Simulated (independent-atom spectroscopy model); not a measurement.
## Angle-resolved photoemission from 3.2 nm ZnSe on GaAs

Calculated: angle-resolved photoelectron peak ratio of a uniform film on a substrate, with effective attenuation lengths from TPP-2M inelastic mean free paths (nominal band gaps) corrected for elastic scattering by the single-scattering albedo, Dirac-Hartree-Slater cross sections, magic-angle geometry in the dipole approximation. Angles are from the surface normal. Film ZnSe (5.09 g/cm³) on GaAs (5.32 g/cm³), photon energy 5414.7 eV, peaks Se 2p3/2 (film) and As 2p3/2 (substrate).

Attenuation lengths: 5.40 nm for the film peak in the film, 5.54 nm for the substrate peak in the film and 6.23 nm in the substrate.

The ratio is R = R∞·[1 − exp(−d/(L_f cos θ))]/exp(−d/(L_s cos θ)), with L_f and L_s the first two lengths and R∞ = 0.9555 the ratio of the bulk signals, which holds the third.

| emission angle (°) | film/substrate ratio |
| --- | --- |
| 0 | 0.761 |
| 10 | 0.777 |
| 20 | 0.826 |
| 30 | 0.923 |
| 40 | 1.09 |
| 45 | 1.23 |
| 50 | 1.41 |
| 55 | 1.69 |
